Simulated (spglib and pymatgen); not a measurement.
# WS₂: one structure

```cif
data_S4W2
_chemical_formula_sum 'W2 S4'
_space_group_name_H-M_alt 'P-3m1'
_space_group_IT_number 164
_space_group_name_Hall '-P 3 2"'
_cell_length_a 3.18321
_cell_length_b 3.18321
_cell_length_c 23.66876
_cell_angle_alpha 90.000
_cell_angle_beta 90.000
_cell_angle_gamma 120.000
loop_
_atom_site_label
_atom_site_type_symbol
_atom_site_symmetry_multiplicity
_atom_site_Wyckoff_symbol
_atom_site_fract_x
_atom_site_fract_y
_atom_site_fract_z
_atom_site_occupancy
W1 W 2 d 0.66667 0.33333 0.36268 1
S1 S 2 d 0.33333 0.66667 0.29682 1
S2 S 2 d 0.33333 0.66667 0.42856 1
```

Question: Compute the powder pattern for Fe Kα radiation (λ = 1.93735 Å).

Answer: Simulated powder pattern, Fe Kα, λ = 1.93735 Å (kinematic, ideal powder, no thermal factors, no anomalous dispersion; the 30 strongest lines at most, above 1 %, up to 2θ = 90°):

```csv
2θ (°),d (Å),I/Imax (%),hkl
4.69,23.669,100,(0001)
9.39,11.834,1.2,(0002)
14.11,7.890,12,(0003)
18.84,5.917,5.7,(0004)
41.14,2.757,1.4,(1 0 -1 0)
41.43,2.738,2.3,(1 0 -1 1)
42.30,2.685,2.5,(0 1 -1 2)+(1 0 -1 2)
43.70,2.602,2.1,(0 1 -1 3)+(1 0 -1 3)
45.62,2.499,1.4,(1 0 -1 4)+(0 1 -1 4)
47.99,2.382,3.7,(1 0 -1 5)+(0 1 -1 5)
50.77,2.260,3.5,(0 1 -1 6)+(1 0 -1 6)
57.41,2.017,1.3,(1 0 -1 8)+(0 1 -1 8)
61.20,1.903,2.6,(1 0 -1 9)+(0 1 -1 9)
65.29,1.796,1.1,(0 1 -1 10)+(1 0 -1 10)
74.98,1.592,1.1,(1 1 -2 0)
76.76,1.560,1.0,(1 1 -2 3)
```

Coordinates from mp-1023925 of the Materials Project (computed, not measured). Worked out with spglib and pymatgen to 0.01 Å.
